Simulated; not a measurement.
Consider the following.

SrTe:
```cif
data_Sr4Te4
_chemical_formula_sum 'Sr4 Te4'
_space_group_name_H-M_alt 'Fm-3m'
_space_group_IT_number 225
_space_group_name_Hall '-F 4 2 3'
_cell_length_a 6.70583
_cell_length_b 6.70583
_cell_length_c 6.70583
_cell_angle_alpha 90.000
_cell_angle_beta 90.000
_cell_angle_gamma 90.000
loop_
_atom_site_label
_atom_site_type_symbol
_atom_site_symmetry_multiplicity
_atom_site_Wyckoff_symbol
_atom_site_fract_x
_atom_site_fract_y
_atom_site_fract_z
_atom_site_occupancy
Sr1 Sr 4 a 0.00000 0.00000 0.00000 1
Te1 Te 4 b 0.50000 0.50000 0.50000 1
```
(The calculation used a cell of 2 atoms; values per cell refer to that cell.)

This is the r²SCAN-relaxed structure.

Q: All from r²SCAN in a plane-wave PAW code, unless another level is named. Give the Bader charges.

A: Sr +1.50, Te -1.50 e.

The cell was relaxed with r²SCAN under the symmetry of its start. Spin–orbit coupling is left out wherever it is not named.

Potentials: the later of the program's two PAW sets.
